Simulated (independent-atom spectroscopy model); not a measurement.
X-ray fluorescence of Sm₄Th₃O₁₂

Material: Sm₄Th₃O₁₂, density 8.143 g/cm³ (from a DFT-relaxed cell). Simulated primary fluorescence of a thick homogeneous sample (Sherman equation, xraylib cascade cross sections); no secondary enhancement or detector response. Only a fixed set of main lines is modelled (Kα, Kβ; from Sc Lℓ, Lη, Lα, Lβ1-4,6,15, Lγ1-3; from Gd Mα and Mβ, which are rough), and Siegbahn partners within 80 eV are merged at their weighted mean. Lines under 1 keV or 0.3 % are left out.

Conditions: 30 keV photons, incidence 45°, take-off 45° from the surface.

```
energy (keV)  assignment  relative intensity  depth (μm)
       2.996    Th Mα1,2                 2.6         1.0
       3.147       Th Mβ                 2.0         1.1
       5.633    Sm Lα1,2                 2.3         1.9
       6.196      Sm Lβ4                0.47         2.4
       6.206      Sm Lβ1                 1.8         2.4
       6.317      Sm Lβ3                0.72         2.5
       6.587   Sm Lβ2,15                0.56         2.8
       7.183      Sm Lγ1                0.32         2.5
      11.118       Th Lℓ                 4.6         5.4
      12.809      Th Lα2                10.7         7.3
      12.968      Th Lα1                96.0         7.5
      14.511       Th Lη                 2.3         9.3
      14.970      Th Lβ6                 2.2         9.9
      15.619   Th Lβ2,15                31.5          11
      15.641      Th Lβ4                 9.6          11
      16.202      Th Lβ1               100.0          11
      16.426      Th Lβ3                 6.8         8.3
      18.980      Th Lγ1                21.5          11
      19.304      Th Lγ2                 2.7          11
      19.505      Th Lγ3                 2.9          12
```

The depth is the 1/e sampling depth of each line in this geometry.

Question: How do the shares of the listed intensity compare with the atomic fractions?

Answer: Th: 97.9 % of the intensity, 15.8 % of the atoms; Sm: 2.1 % of the intensity, 21.1 % of the atoms. Excitation, fluorescence yield and absorption in the matrix differ from line to line. No peak is listed for O (not excited, outside the range or under the cut).
